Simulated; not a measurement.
InBi in space group P4/nmm (No. 129; In on 2a, Bi on 2c) at seven volumes, DFT-r²SCAN with PAW potentials, shape and atoms relaxed at each. One row is withheld.

| V (Å³/atom) | P (GPa) |
|---|---|
| 28.776 | 3.37 |
| 29.724 | ? |
| 30.673 | 0.87 |
| 31.622 | 0.00 |
| 32.570 | -0.61 |
| 33.519 | -1.04 |
| 34.467 | -1.36 |

Q: Fit the shown pressures and predict the withheld one.

A: P = (3/2)B₀(x^(7/2) − x^(5/2))[1 + (3/4)(B′ − 4)(x − 1)] with x = (V₀/V)^(2/3). Least squares on the six rows gives V₀ = 31.645 Å³/atom, B₀ = 23.7 GPa, B′ = 8.87. At V = 29.724, x = 1.0426 and P = 1.94 GPa. The run itself gave 1.95 GPa.

The first step of the workflow began from a Materials Project structure, measured or hypothetical; the Crystallography Open Database files this formula in space group No. 129, but the cells were not matched. Its standing as an ambient phase is unchecked. The cell was relaxed with r²SCAN under the symmetry of its start; its stability against distortions is not shown here. Spin–orbit coupling is left out wherever it is not named.

Potentials: the later of the program's two PAW sets.
